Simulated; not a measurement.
**Question.** Name crystals whose computed values (PBEsol (plane waves, PAW)) fall in these windows: highest Γ mode, no LO–TO term (cm⁻¹) 190 to 260; Θ_D (K) 200 to 290.

**Answer.** 

| crystal | highest Γ mode, no LO–TO term (cm⁻¹) | Θ_D (K) |
|---|---|---|
| GaSb, zinc blende | 219 | 255 |
| NaCl, NiAs type | 217 | 287 |
| Ga, Cmcm (Ga on 8g) | 243 | 277 |
| InAs, zinc blende | 209 | 238 |
| GaPt, P2_13 (Ga on 4a, Pt on 4a) | 229 | 280 |
Others may fit too.

NaCl was run in a 12-atom cell, three times the primitive NiAs-type cell, so its Γ modes include some folded in from the zone boundary.

Not the usual ambient phase: NaCl, NiAs type; Ga, Cmcm (Ga on 8g). Standing as an ambient phase not checked: GaPt, P2_13 (Ga on 4a, Pt on 4a). All cells were relaxed under the symmetry of their starts (and spin orders); stability against distortions was not tested throughout. Named crystals with no word on spin ran without spin polarisation. Scalar-relativistic: spin–orbit coupling is off unless named, which matters more the heavier the elements.

Potentials: the earlier of the program's two PAW sets. The files were generated under PBE; for other functionals the program regenerates the frozen cores, and for LDA and PBEsol the local potential too.
